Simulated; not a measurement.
Calculated with an electronic-structure code: CaSi6, relaxation

Input:

```yaml
crystal:
  lattice:
    - [5.01065308, 0.02072457, 0.03425227]
    - [0.02072457, 4.94292041, 0.04999321]
    - [0.03425227, 0.04999321, 4.9722397]
  atoms:
    - { symbol: Ca, position: [0.511662, 0.499219, 0.484163] }
    - { symbol: Si, position: [0.039066, 0.000424, 0.301159] }
    - { symbol: Si, position: [0.978545, 0.998759, 0.712079] }
    - { symbol: Si, position: [0.332074, 0.987251, 0.991119] }
    - { symbol: Si, position: [0.729612, 0.983167, 0.039575] }
    - { symbol: Si, position: [0.985246, 0.278928, 0.993886] }
    - { symbol: Si, position: [0.018758, 0.72215, 0.03125] }
kpoints:
  mp_grid: { grid: [4, 4, 4], shift: [0.0, 0.0, 0.5] }
magnetization:
  spin_polarized: false
scf:
  occupations: { method: gaussian, width: 0.2629 }
  lower_state_search: "off"
hamiltonian:
  pseudopotentials: { kind: paw }
  xc: r2scan
basis:
  ecutwfc: 500
  fft_grid_basis: typed
relax:
  max_steps: 60
  cell: { p_target: 0.0 }
  f_tol: 0.03
output:
  forces: true
  stress: true
  eigenvalues: true
  populations: true
  elf: true
  write_potential: true
  volumetric_format: npy
  dos:
    e_range: [-12, 8]
    de: 0.05
    projected: { site_lists: { Ca: [Ca], Si: [Si] } }
  write_density: true
  bader: false
checkpoint:
  read: saved_state
```

The command:

```bash
dft run input.yaml --threads 2 --pin off --max-ram 3584MiB --backend cpu --events-out ev --progress --plain --runs-dir out
```

Origin of the cell: a known structure type with other elements, at an estimated volume, so it need not be a known compound.

The saved state is a converged single point of the same cell.

Steps («new basis» is an SCF on plane waves selected anew at the same cell):

| step | ΔF (meV/atom) | max force component (eV/Å) | P (GPa) | volume (Å³) | SCF iterations | step was |
| --- | --- | --- | --- | --- | --- | --- |
| 1 | 0.0 | 14.438 | 56.39 | 123.13 | 5 | accepted |
| 2 | -970.0 | 3.558 | 23.35 | 140.46 | 7 | accepted |
| 3 | -1313.5 | 1.419 | 8.28 | 158.06 | 8 | accepted |
| 4 | -1489.5 | 0.832 | 0.62 | 166.44 | 8 | accepted |
| 5 | -1575.2 | 0.733 | -4.16 | 167.86 | 7 | accepted |
| 6 | -1655.2 | 0.726 | -6.27 | 162.33 | 7 | accepted |
| 7 | -1741.1 | 0.562 | -5.27 | 152.38 | 7 | accepted |
| 8 | -1775.4 | 2.316 | 1.51 | 137.85 | 7 | accepted |
| 9 | -1813.0 | 1.218 | 5.43 | 131.57 | 7 | accepted |
| 10 | -1871.8 | 0.325 | 1.27 | 136.03 | 7 | accepted |
| 11 | -1862.2 | 0.115 | 0.84 | 136.44 | 6 | rejected |
| 12 | -1880.3 | 0.076 | -0.28 | 138.45 | 10 | accepted |
| 13 | -1880.5 | 0.123 | -0.02 | 138.10 | 6 | accepted |
| 14 | -1881.2 | 0.125 | 0.19 | 137.74 | 6 | accepted |
| 15 | -1881.8 | 0.077 | 0.10 | 137.99 | 5 | accepted |
| 16 | -1881.7 | 0.121 | -0.07 | 138.44 | 6 | rejected |
| 17 | -1882.3 | 0.022 | 0.01 | 138.24 | 9 | accepted |
| 18 | -1882.3 | 0.034 | 0.01 | 138.27 | 7 | accepted |
| 19 | -1882.3 | 0.030 | -0.04 | 138.30 | 6 | rejected |
| 20 | -1882.4 | 0.007 | -0.01 | 138.27 | 8 | accepted |
| 21 | -1882.4 | 0.016 | -0.02 | 138.23 | 6 | accepted |
| 22 | -1882.6 | 0.046 | -0.05 | 138.08 | 7 | accepted |
| 23 | -1881.8 | 0.133 | -0.21 | 137.21 | 7 | rejected |
| 24 | -1882.9 | 0.051 | -0.05 | 137.84 | 10 | accepted |
| 25 | -1883.3 | 0.054 | -0.06 | 137.57 | 6 | accepted |
| 26 | -1883.4 | 0.093 | 0.01 | 136.52 | 6 | accepted |
| 27 | -1883.8 | 0.096 | 0.01 | 137.32 | 6 | accepted |
| 28 | -1883.2 | 0.206 | -0.17 | 137.48 | 5 | rejected |
| 29 | -1884.1 | 0.012 | 0.00 | 137.10 | 9 | accepted |
| 30 | -1884.0 | 0.031 | -0.07 | 137.19 | 6 | rejected |
| 31 | -1884.1 | 0.004 | 0.02 | 137.06 | 8 | accepted |
| 32 | -1884.2 | 0.004 | 0.02 | 137.06 | 5 | new basis |

The starting structure.

Space group P1 (No. 1); the run's cell has a = 5.011 Å, b = 4.943 Å, c = 4.973 Å, α = 88.84°, β = 89.21°, γ = 89.52°. Shortest distances: Si–Si 1.93 Å, Ca–Si 3.40 Å.

The relaxed structure.

Space group P-1 (No. 2); the run's cell has a = 5.320 Å, b = 5.061 Å, c = 5.128 Å, α = 83.13°, β = 90.62°, γ = 90.48°. Shortest distances: Si–Si 2.40 Å, Ca–Si 3.05 Å.

```yaml
crystal:
  lattice:
    - [5.31948, -0.02048, -0.02771]
    - [-0.02146, 5.05226, 0.30464]
    - [-0.02760, 0.30575, 5.11866]
  atoms:
    - { symbol: Ca, position: [0.51366, 0.49570, 0.50777] }
    - { symbol: Si, position: [0.20353, 0.00016, 0.36831] }
    - { symbol: Si, position: [0.82364, 0.99123, 0.64681] }
    - { symbol: Si, position: [0.38167, 0.96285, 0.81895] }
    - { symbol: Si, position: [0.64536, 0.02859, 0.19632] }
    - { symbol: Si, position: [0.01174, 0.26279, 0.98402] }
    - { symbol: Si, position: [0.01536, 0.72857, 0.03105] }
```

```yaml
Free_energy_lowered_by: 1884.2 meV/atom
Volume_change: 11.32 %
Final_pressure: 0.02 GPa
Relaxation_steps_listed: 32
```

Caveats: the given cell is far from equilibrium, with atoms too close or a volume far off; the k mesh is coarse if the cell is a metal; wide smearing.

It ran for 640 s of wall time on 2 CPU thread(s) of a shared host, from a saved density.
